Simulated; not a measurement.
The relaxed structure here is a generated cell of NbSi: the first start was made by placing the elements on the sites of a structure type, and the end was not matched to a known phase here, so it may be hypothetical.

One stationary structure of NbSi. Space group P6₃/mmc (No. 194), AFLOW prototype AB_hP12_194_af_bf (as in MoC). Calculation: r2SCAN (plane waves to 500 eV, PAW, scalar-relativistic).

```cif
data_Nb6Si6
_chemical_formula_sum 'Si6 Nb6'
_space_group_name_H-M_alt 'P 1'
_space_group_IT_number 1
_cell_length_a 3.61718
_cell_length_b 3.61718
_cell_length_c 18.07146
_cell_angle_alpha 90.000
_cell_angle_beta 90.000
_cell_angle_gamma 120.000
loop_
_space_group_symop_operation_xyz
  'x, y, z'
loop_
_atom_site_label
_atom_site_type_symbol
_atom_site_fract_x
_atom_site_fract_y
_atom_site_fract_z
_atom_site_occupancy
Si1 Si 0.00000 0.00000 0.25000 1
Si2 Si 0.00000 0.00000 0.75000 1
Si3 Si 0.33333 0.66667 0.58157 1
Si4 Si 0.66667 0.33333 0.08157 1
Si5 Si 0.66667 0.33333 0.41843 1
Si6 Si 0.33333 0.66667 0.91843 1
Nb1 Nb 0.00000 0.00000 0.00000 1
Nb2 Nb 0.00000 0.00000 0.50000 1
Nb3 Nb 0.33333 0.66667 0.15824 1
Nb4 Nb 0.66667 0.33333 0.65824 1
Nb5 Nb 0.66667 0.33333 0.84176 1
Nb6 Nb 0.33333 0.66667 0.34176 1
```

| Item | Result |
|---|---|
| Volume per atom | 17.06 Å³ |
| Density | 5.89 g/cm³ |
| Band gap | zero (metallic) |
| Density of states at the Fermi level | about 0.64 states/eV/atom (0.05 eV Fermi–Dirac broadening, 12×12×2 k-mesh) |
| Shortest distances | Nb–Si 2.51 Å; Nb–Nb 3.32 Å |
| k-mesh | 12×12×2 |

Band energies at high-symmetry points (eV from the Fermi level; labels of this space group; no spin-orbit coupling), from −5 eV up to 1.4 eV:

```tsv
point	energies
Γ	-4.75 -3.92 -3.36 -3.36 -3.19 -3.19 -2.74 -2.56 -2.56 -1.92 -1.92 -1.83 -1.47 -1.47 -1.46 -1.07 -1.07 -1.02 -1.02 -0.56 -0.56 -0.23 -0.23 0.57 0.57 0.96 0.96
M	-4.37 -3.83 -3.66 -3.49 -3.44 -3.43 -3.38 -3.33 -3.15 -2.65 -2.61 -2.41 -1.81 -1.58 -1.51 -1.23 0.27 0.36 0.54 0.89 1.08
K	-4.87 -4.84 -4.76 -4.76 -4.31 -4.31 -4.04 -4.04 -3.62 -3.60 -2.89 -2.89 -2.88 -2.88 -2.84 -2.78 -2.36 -2.36 -0.16 -0.16 0.66 1.01 1.01 1.02
A	-3.29 -3.29 -3.29 -3.29 -3.25 -3.25 -2.29 -2.29 -2.29 -2.29 -1.60 -1.60 -1.15 -1.15 -1.15 -1.15 -0.89 -0.89 -0.89 -0.89 0.12 0.12 0.12 0.12 1.38 1.38 1.38 1.38
L	-4.75 -4.75 -3.69 -3.69 -3.45 -3.45 -3.39 -3.39 -3.29 -3.29 -2.54 -2.54 -2.28 -2.28 -1.54 -1.54 -0.59 -0.59 0.51 0.51 1.36 1.36
H	-4.86 -4.86 -4.76 -4.76 -4.31 -4.31 -4.04 -4.04 -3.61 -3.61 -2.97 -2.97 -2.81 -2.81 -2.77 -2.77 -2.40 -2.40 -0.14 -0.14 0.81 0.81 1.12 1.12 1.21 1.21
```

No spin polarisation in the result.

The run could not lose the symmetry of its start, so the end can be a saddle point.
